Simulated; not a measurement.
Polymorphs and borrowed structures of ZnSnP2

ZnSnP2 was placed in 16 structures, taken from a database of computed structures, borrowed from other compounds or built from prototypes, and relaxed with PBEsol and then r2SCAN+rVV10 in a PAW code, symmetry kept. Energies are static, from a final single point; gaps are the least over its mesh and special points. Computed values for non-magnetic cells; some structures come from databases, others from prototypes and may be hypothetical.

```tsv
start	ends in	volume (Å³/atom)	energy, r2SCAN+rVV10 (meV/atom)	gap, r2SCAN+rVV10 (eV)	shaken (PBEsol)
ordering on zincblende (e)	P-4m2	22.74	159	0.29	returns (8 atoms)
ordering on wurtzite	Pmc2_1	22.34	11	0.99	returns (8 atoms)
ordering on zincblende (c)	Pmn2_1	22.47	56	0.63	returns (8 atoms)
ordering on wurtzite (b)	P3m1	22.43	69	0.04	returns (8 atoms)
ordering on wurtzite (d)	P3m1	22.83	232	metal	returns (8 atoms)
CaCeN2 type (No. 123)	P4/mmm	18.64	345	metal	falls 36 meV
InAgSe2 type (No. 160)	R3m	22.38	57	0.14	returns (8 atoms)
ordering on zincblende	I-42d	22.37	0	1.28	returns (8 atoms)
AlCuO2 type (No. 166)	R-3m	20.87	640	metal	not tested
ordering on zincblende (f)	R3m	22.77	221	metal	returns (8 atoms)
ordering on zincblende (b)	P-4m2	22.33	2	0.86	returns (8 atoms)
MgZrN2 type (No. 141)	I4_1/amd	18.49	321	metal	returns (8 atoms)
ordering on zincblende (d)	R3m	22.38	57	0.14	returns (8 atoms)
database cell I-42d (8 atoms)	I-42d	22.37	0	1.28	returns (8 atoms)
database cell P-4m2 (4 atoms)	P-4m2	22.33	2	0.86	returns (8 atoms)
ordering on wurtzite (c)	Pmn2_1	22.41	71	0.03	returns (8 atoms)
```
Energies count from the lowest cell; the last column tells what a randomly displaced small cell does when relaxed without symmetry, which tests only the distortions that fit it.

The two lowest cells, from database cell I-42d (8 atoms) and ordering on zincblende (b), differ by 2 meV an atom, too little for a functional to decide. Other structures, not tried here, could lie lower.

The start from ordering on zincblende relaxes into the same structure as database cell I-42d (8 atoms). The start from database cell P-4m2 (4 atoms) relaxes into the same structure as ordering on zincblende (b). The start from InAgSe2 type (No. 160) relaxes into the same structure as ordering on zincblende (d). The falls are PBEsol's, in meV an atom on the shaken cell's own mesh; a cell that falls isn't a minimum, and its place in the table may change once it distorts.

The cells in order of energy (the first three):
- database cell I-42d (8 atoms): I-42d, 22.37 Å³ an atom. Around Zn lie 4 P at 2.37 Å; around Sn lie 4 P at 2.51 Å; around P lie 2 Zn at 2.37 Å and 2 Sn at 2.51 Å.
- ordering on zincblende (b): P-4m2, 22.33 Å³ an atom. Zn has 4 P at 2.37 Å; P has 2 Zn at 2.37 Å and 2 Sn at 2.52 Å; Sn has 4 P at 2.52 Å.
- ordering on wurtzite: Pmc2_1, 22.34 Å³ an atom. Around Zn lie 4 P at 2.36–2.38 Å; around Sn lie 4 P at 2.51–2.52 Å; around P lie 2 Zn at 2.38 Å and 2 Sn at 2.52 Å; around P lie 2 Zn at 2.36 Å and 2 Sn at 2.51–2.52 Å.

The lowest symmetric cell:
```
Zn Sn P
1.0
    -2.81551    2.81551    5.64331
     2.81551   -2.81551    5.64331
     2.81551    2.81551   -5.64331
Zn Sn P
2 2 4
Direct
  0.75000 0.25000 0.50000
  0.00000 0.00000 0.00000
  0.25000 0.75000 0.50000
  0.50000 0.50000 0.00000
  0.37500 0.35259 0.47759
  0.64741 0.12500 0.02241
  0.10259 0.62500 0.97759
  0.87500 0.89741 0.52241
```

No spin-orbit coupling is included; it can move band edges with weight on the heavy atoms by tenths of an eV.

Wall times with 4 to 8 atoms in the input: r2SCAN+rVV10 single point (16 runs), 10 to 67 s each; PBEsol relaxation (31 runs), 5.8 s to 7.6 min each; r2SCAN+rVV10 relaxation (16 runs), 19 s to 3.5 min each. They ran on 2 to 4 threads of various AMD EPYC, Arm Neoverse and Intel Xeon processors. Launch command of the longest: `dft run input.yaml --threads 2 --pin off --max-ram 2211MiB --backend cpu --events-out ev --progress --plain --runs-dir out`. Each time covers all that its run computed. The hosts were shared with other jobs. The program was a development build.
